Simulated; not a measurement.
KCrF$_{3}$:
```xyz
5
Lattice="4.1340 0.0000 0.0000 0.0000 4.1340 0.0000 0.0000 0.0000 4.1340" Properties=species:S:1:pos:R:3 pbc="T T T"
K      2.0670     2.0670     2.0670
Cr     0.0000     0.0000     0.0000
F      0.0000     0.0000     2.0670
F      0.0000     2.0670     0.0000
F      2.0670     0.0000     0.0000
```
The run is spin-polarised; directions of the spins, atom by atom: 0 ↓ 0 0 0.

Relaxed with r²SCAN.

Q: Give the Bader charges and basin volumes of the independent atoms, r²SCAN (plane waves, PAW).

A: 

| atom | Bader charge (e) | Bader volume (Å³) |
|---|---|---|
| K1 | +0.90 | 18.5 |
| Cr2 | +1.57 | 9.6 |
| F3 | -0.82 | 14.2 |

Space group Pm-3m (cubic perovskite). The first step of the workflow began from a Materials Project structure, measured or hypothetical; the Crystallography Open Database copy checked does not list it. COD files the formula under space group No. 12, 140. Its standing as an ambient phase is unchecked. The stability of this cubic structure against distortions is not shown here. Spin order of the final state: ferromagnetic, the only order that this cell with one Cr atom allows; antiferromagnetic orders were not tried, so it is not a proven ground state. Other orbital occupations within this spin state were not tried. No Hubbard U is applied.

Potentials: the later of the program's two PAW sets.
